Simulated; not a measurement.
# CdPt (P4/mmm): energy against the cell's spin moment

```
CELL_PARAMETERS angstrom
2.98546 0.00000 0.00000
0.00000 2.98546 0.00000
0.00000 0.00000 3.84605
ATOMIC_POSITIONS crystal
Cd 0.00000 0.00000 0.00000
Pt 0.50000 0.50000 0.50000
```

The source of the geometry is a structure from the Materials Project; atoms and cell stay fixed.

Functional, mesh and filling: PBE, 11×11×9 k mesh, Fermi–Dirac smearing of 0.05 eV. PAW means the program on its default frozen-core files; LAPW is all-electron LAPW. Site moments are integrated in spheres about the atoms, whose radii differ between the methods. Start moments of the first PAW run (μB): Pt2 0.6.

The total moment M of the cell is held by giving each spin its own Fermi level. Half their difference over μB is the field that would hold M, so μB·B = dF/dM. Energies count from each method's free run. The held moment starts spread evenly over Pt2.

Question: Does the cell keep a net moment when the moments are free, and how does its energy change with a held moment?

Answer: The free run has no net moment (M = 0.00 μB). 
```json
{"M (μB/cell)": "0.00", "ΔF PAW (meV/cell)": "0.0", "ΔF LAPW (meV/cell)": "–", "B, PAW (T)": "–", "largest site moment, PAW (μB)": "0.00", "pressure, PAW (GPa)": "3.1"}
{"M (μB/cell)": "0.10", "ΔF PAW (meV/cell)": "+5.5", "ΔF LAPW (meV/cell)": "–", "B, PAW (T)": "+2286", "largest site moment, PAW (μB)": "0.06", "pressure, PAW (GPa)": "3.1"}
{"M (μB/cell)": "0.20", "ΔF PAW (meV/cell)": "+31.1", "ΔF LAPW (meV/cell)": "–", "B, PAW (T)": "+6122", "largest site moment, PAW (μB)": "0.12", "pressure, PAW (GPa)": "3.2"}
{"M (μB/cell)": "0.35", "ΔF PAW (meV/cell)": "+105.3", "ΔF LAPW (meV/cell)": "+105.3", "B, PAW (T)": "+10427", "largest site moment, PAW (μB)": "0.21", "pressure, PAW (GPa)": "3.7"}
{"M (μB/cell)": "0.50", "ΔF PAW (meV/cell)": "+210.0", "ΔF LAPW (meV/cell)": "+209.9", "B, PAW (T)": "+13328", "largest site moment, PAW (μB)": "0.31", "pressure, PAW (GPa)": "4.3"}
{"M (μB/cell)": "0.75", "ΔF PAW (meV/cell)": "+432.7", "ΔF LAPW (meV/cell)": "+432.4", "B, PAW (T)": "+17581", "largest site moment, PAW (μB)": "0.48", "pressure, PAW (GPa)": "5.5"}
{"M (μB/cell)": "1.00", "ΔF PAW (meV/cell)": "+716.4", "ΔF LAPW (meV/cell)": "+715.7", "B, PAW (T)": "+21954", "largest site moment, PAW (μB)": "0.65", "pressure, PAW (GPa)": "7.1"}
{"M (μB/cell)": "1.40", "ΔF PAW (meV/cell)": "+1316.2", "ΔF LAPW (meV/cell)": "+1314.9", "B, PAW (T)": "+29214", "largest site moment, PAW (μB)": "0.89", "pressure, PAW (GPa)": "10.0"}
```

Question: Check μB·B = dF/dM between M = 1.00 and 1.40 μB with the PAW numbers.

Answer: ΔF/ΔM = +599.8 meV / 0.40 = +1499.6 meV per μB, which is +25907 T with μB = 0.05788 meV/T. The mean of the two holding fields is +25584 T. The slope equals the mean of B over the step, so the two agree where B(M) is nearly straight between its ends, and here they lie within a tenth of each other.

Separate runs put a uniform field on the spins (g = 2):

| field (T) | M PAW (μB/cell) | M LAPW (μB/cell) |
| --- | --- | --- |
| 200 | 0.012 | 0.012 |
| 1000 | 0.057 | 0.057 |
| 3000 | 0.113 | 0.113 |

The runs typed with the search for lower states off end where their start leads. Spin–orbit coupling is left out although heavy atoms are present. The magnetic state is the one that this cell and start allow. It needn't be the compound's measured order, which may need a larger cell or be absent.

Cost: 22 timed runs behind this (inputs of 2 atoms) needed 3.5 s to 1.8 min of wall time each (median 9.7 s), on one thread of Arm Neoverse V2. Launch command: `dft run input.yaml --threads 1 --pin off --max-ram 3072MiB --backend cpu --events-out ev --progress --plain --runs-dir out`. The hosts were shared, so the times are rough. The program was a development build.
